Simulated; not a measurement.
## AcAu in the CrB-type structure

The computed numbers are results of PBE, scalar-relativistic (no spin polarisation) in a plane-wave PAW code at 600 eV, 8×8×8 k-mesh, Gaussian smearing of 0.05 eV. The datasets are the program's generated set soft_2.

```
Ac Au
1.0
     2.09578   -5.94096    0.00000
     2.09578    5.94096    0.00000
     0.00000    0.00000    4.97544
Ac Au
2 2
Direct
  0.86519 0.13481 0.25000
  0.13481 0.86519 0.75000
  0.58820 0.41180 0.25000
  0.41180 0.58820 0.75000
```

This is a trial structure made by placing the elements on a prototype's sites, so it needn't be the stable form.

The geometry was relaxed with PBE and stays fixed; the gap of the first row includes a band path, the others are on their meshes. A negative pressure means that the level wants a smaller cell.

```tsv
level	k-mesh	gap (eV)	P (GPa)	f electrons (Löwdin)	rough cost (core-min)
PBE	8×8×8	metal	0.0	0.43	–
```

(1) Give the gap and the pressure for LDA (8×8×8).

(2) And under PBEsol (8×8×8): gap, pressure?

Answers:

(1) Gap zero (metallic), pressure -5.0 GPa; cost roughly 120 core-seconds.

(2) Gap zero (metallic), pressure -3.2 GPa; cost roughly 2.1 core-minutes.

**Reading the ladder.**

To first order a pressure P at this geometry moves the equilibrium volume by ΔV/V ≈ P/B0, with B0 = 57 GPa from PBE's equation of state: PBEsol −3.21/56.8 = −5.7 %, about 29.2 Å³/atom; LDA −4.96/56.8 = −8.7 %, about 28.3 Å³/atom (from 30.97). These are estimates, not relaxations, and those over 6 % overshoot where the cell shrinks, since it stiffens.

The pressures rise from LDA over PBEsol to PBE. The gradient terms favour an uneven density and so weaken the binding; PBEsol's are smaller than PBE's, and LDA has none.

No row holds spin–orbit coupling, which matters for elements this heavy.

Pressures are a third of the stress tensor's trace; costs are rough, on shared cores.
